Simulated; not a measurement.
Li3Sb (Fm-3m), relaxed with PBE (plane waves, PAW): a = b = c = 6.550 Å, α = β = γ = 90.00°.

| Quantity | Result |
|---|---|
| gap (eV) | 0.71 |
| ΔH_f (eV/atom) | -0.64 |
| B₀ by P(V) fit (GPa) | 32.4 |
| electron conductivity mass (mₑ) | 0.36 |

**Question.** The same phase is relaxed and computed with r²SCAN in the same code. What are the cell and these values now?

**Answer.** a = 6.5449 Å, b = 6.5449 Å, c = 6.5449 Å, α = 90.00°, β = 90.00°, γ = 90.00°.

* **gap (eV)**: 1.10
* **ΔH_f (eV/atom)**: -0.73
* **B₀ by P(V) fit (GPa)**: 33.7
* **electron conductivity mass (mₑ)**: 0.35

Standing as an ambient phase not checked: Li3Sb, Fm-3m (Li on 4b, Li on 8c, Sb on 4a). All cells were relaxed under the symmetry of their starts (and spin orders); stability against distortions was not tested throughout. Scalar-relativistic: spin–orbit coupling is off unless named, which matters more the heavier the elements.

Potentials: the later of the program's two PAW sets.

The program is a plane-wave DFT code.

Formation energies count from the lowest solids of the elements computed at the same level, not from gases.
